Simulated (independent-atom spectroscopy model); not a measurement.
**Data sheet for AlN from an independent-atom model**

Density 3.26 g/cm³ (nominal value); formula mass 41.0 g/mol; mass fractions Al 65.8 %, N 34.2 %.

**X-ray fluorescence.** Simulated primary fluorescence of a thick homogeneous sample (Sherman equation, xraylib cascade cross sections); no secondary enhancement or detector response. Only a fixed set of main lines is modelled (Kα, Kβ; from Sc Lℓ, Lη, Lα, Lβ1-4,6,15, Lγ1-3; from Gd Mα and Mβ, which are rough), and Siegbahn partners within 80 eV are merged at their weighted mean. Lines under 1 keV or 0.3 % are left out.

Conditions: 22.163 keV photons, incidence 60°, take-off 40° from the surface.

```
energy (keV)  assignment  relative intensity  depth (μm)
       1.487    Al Kα1,2               100.0         3.0
       1.554    Al Kβ1,3                 1.5         3.4
```

The depth is the 1/e sampling depth of each line in this geometry.

**Photoelectron survey.** Simulated without chemical shifts from Dirac-Slater cross sections, dipole angular factors and TPP-2M paths; analyser transmission is flat. The TPP-2M gap parameter is 6.2 eV. Listed are full shells bound by more than 14 eV, with kinetic energy above 150 eV and area above 1 % of the strongest (a doublet is listed only if both partners pass the cuts on binding and kinetic energy, and then whole if its stronger partner passes 1 %); Auger lines and the 2s levels of N, O and F are left out, and shallow levels are bands in real solids.

Conditions: photon energy 1486.7 eV, 54.7° between source and analyser.

| binding energy (eV) | assignment | relative intensity |
| --- | --- | --- |
| 72.6 | Al 2p | 36.4 |
| 117.8 | Al 2s | 50.3 |
| 401.6 | N 1s | 100.0 |

**X-ray optical constants.** Calculated from Henke scattering factors for independent atoms, n = 1 − δ + iβ; rough below about 100 eV and near edges. The attenuation length counts photoabsorption alone, and no critical angle is given where β exceeds 0.3 δ.

| hν (eV) | δ | β | attenuation length (μm) | critical angle (°) |
| --- | --- | --- | --- | --- |
| 91.84 | 1.881e-02 | 2.983e-02 | 0.0360 | – |
| 183.3 | 1.412e-02 | 9.581e-03 | 0.0562 | – |
| 257 | 8.228e-03 | 3.298e-03 | 0.116 | – |
| 277 | 7.227e-03 | 2.588e-03 | 0.138 | – |
| 376 | 3.735e-03 | 8.853e-04 | 0.296 | 4.95 |
| 392.4 | 3.276e-03 | 7.685e-04 | 0.327 | 4.64 |
| 535 | 2.136e-03 | 5.940e-04 | 0.310 | 3.75 |
| 1740 | 2.030e-04 | 4.360e-05 | 1.30 | 1.15 |
| 2040 | 1.571e-04 | 2.491e-05 | 1.94 | 1.02 |
| 4510.8 | 3.322e-05 | 1.275e-06 | 17.2 | 0.467 |
| 17479.3 | 2.170e-06 | 5.914e-09 | 954 | 0.119 |

The total electron density is 0.958 per Å³.

**Electron-excited X-ray lines.** Line intensities are computed for a thin foil, without absorption or detector efficiency. Only a fixed set of main lines is modelled (Kα, Kβ; from Sc Lℓ, Lη, Lα, Lβ1-4,6,15, Lγ1-3; from Gd Mα and Mβ, which are rough), and Siegbahn partners within 80 eV are merged at their weighted mean. Lines under 0.5 % are left out.

Conditions: 200 keV beam, spectrum up to 20 keV.

```
energy (keV)  assignment  relative intensity
       0.392     N Kα1,2                54.6
       1.487    Al Kα1,2               100.0
       1.554    Al Kβ1,3                 1.3
```
